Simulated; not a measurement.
CaO:
```
CELL_PARAMETERS angstrom
      0.00000     2.38337     2.38337
      2.38337     0.00000     2.38337
      2.38337     2.38337     0.00000
ATOMIC_POSITIONS crystal
  Ca 0.00000 0.00000 0.00000
  O  0.50000 0.50000 0.50000
```

Cartesian axes are those of the cell as given.

### Question
Give the high-frequency dielectric tensor and the Born effective charge tensors of the independent atoms from DFPT, the unnamed program at the PBEsol level (PAW).

### Answer

ε∞:
```
3.86  0.00  0.00
0.00  3.86  0.00
0.00  0.00  3.86
```
Z* of atom 1 (Ca), rows: field, columns: displacement, in e:
```
2.36  0.00  0.00
0.00  2.36  0.00
0.00  0.00  2.36
```
Z* of atom 2 (O), rows: field, columns: displacement, in e:
```
-2.36   0.00   0.00
 0.00  -2.36   0.00
 0.00   0.00  -2.36
```

Space group Fm-3m (rock salt). Symmetry was held in the PBEsol relaxation. The volume moved by -56 % from the start of the relaxation.

Potentials: the earlier of the program's two PAW sets. The files were generated under PBE; for other functionals the program regenerates the frozen cores, and for LDA and PBEsol the local potential too.
